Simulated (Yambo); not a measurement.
Yambo run on GaP (wurtzite, space group P6_3mc, No. 186). The wavefunctions are norm-conserving PBE (stringent potentials; Quantum ESPRESSO, 114 Ry, scalar-relativistic) ones on a 3×3×2 mesh (26 occupied bands); a = b = 3.8348 Å, c = 6.3168 Å, α = β = 90.00°, γ = 120.00°.

Yambo input:

```
rim_cut
gw0
dyson
el_el_corr
HF_and_locXC
cohsex
em1s
RandQpts= 1000000
RandGvec= 1 Ry
EXXRLvcs= 114 Ry
VXCRLvcs= 456 Ry
Chimod= "HARTREE"
% BndsRnXs
 9 | 361 |
%
NGsBlkXs= 15 Ry
% LongDrXs
 1.0 | 1.0 | 1.0 |
%
ExtendOut
% QPkrange
 1 | 1 | 26 | 27 |
%
```

k points by index: 1 = Γ.

The o-*.qp file then holds:

```
#    K-point    Band    Eo [eV]    E [eV]    E-Eo [eV]    Vxc [eV]    Vnlxc [eV]    Sc|Eo [eV]    Re(Z)    Im(Z)
#
    1    26    0.000000    -3.191030    -3.191030    -13.33969    -15.38603    -1.144687    1.000000    0.000000
    1    27    1.376237    -0.388304    -1.764541    -11.90792    -7.504185    -6.168278    1.000000    0.000000
```
(The two width columns are left out.) Convergence of these settings isn't established.

Spin-orbit coupling is not included.

Geometry relaxed with PBEsol.

This is not the ordinary phase of the substance; no match was found in the copy of COD used, and its stability was not checked.
